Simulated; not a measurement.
EuPb$_{3}$:
```yaml
crystal:
  lattice:
    - [4.93044, 0.00000, 0.00000]
    - [0.00000, 4.93044, 0.00000]
    - [0.00000, 0.00000, 4.93044]
  atoms:
    - { symbol: Pb, position: [0.00000, 0.50000, 0.50000] }
    - { symbol: Pb, position: [0.50000, 0.00000, 0.50000] }
    - { symbol: Pb, position: [0.50000, 0.50000, 0.00000] }
    - { symbol: Eu, position: [0.00000, 0.00000, 0.00000] }
```
The run is spin-polarised; directions of the spins, atom by atom: 0 0 0 ↑.

Relaxed with r²SCAN.

Give the Bader charges and basin volumes of the independent atoms, DFT-r²SCAN with PAW potentials.



| atom | Bader charge (e) | Bader volume (Å³) |
|---|---|---|
| Pb1 | -0.41 | 32.7 |
| Eu4 | +1.22 | 21.8 |

Space group Pm-3m (Cu3Au type). The workflow started from an entry of the Crystallography Open Database (COD). Whether it is the stable phase at ambient conditions was not checked. The cell was relaxed with r²SCAN under the symmetry of its start; its stability against distortions is not shown here. Magnetic state: ferromagnetic, the only order run, not a proven ground state. The cell computed holds one magnetic atom, so no antiferromagnetic order was within reach. Caveat: open 4f shells can settle in a state that is not the lowest. Other orbital occupations within this spin state were not tried. No Hubbard U is applied. Scalar-relativistic: spin–orbit coupling is off unless named, which matters more the heavier the elements.

Potentials: the later of the program's two PAW sets.
